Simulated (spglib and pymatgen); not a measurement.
# Ga2Pt structure problem

Here is the system:

```
CELL_PARAMETERS angstrom
      0.00000     2.96792     2.96792
      2.96792     0.00000     2.96792
      2.96792     2.96792     0.00000
ATOMIC_POSITIONS crystal
  Ga 0.75000 0.75000 0.75000
  Ga 0.25000 0.25000 0.25000
  Pt 0.00000 0.00000 0.00000
```

Task: Reduce this cell to its standard setting and name the space group.

Result: Cubic, point group m-3m, Pearson symbol cF12; the primitive cell holds 3 atoms. Sites, in one of the equivalent choices of origin:

Space group Fm-3m (No. 225); a = b = c = 5.936 Å, α = β = γ = 90.00°

| atom | site | symmetry | x | y | z |
|---|---|---|---|---|---|
| Ga | 8c | -43m | 0.2500 | 0.2500 | 0.2500 |
| Pt | 4a | m-3m | 0.0000 | 0.0000 | 0.0000 |

The structure is the DFT-relaxed one (GGA, GGA+U or r2SCAN) of Materials Project entry mp-22095. Analysis: spglib and pymatgen, 0.01 Å.
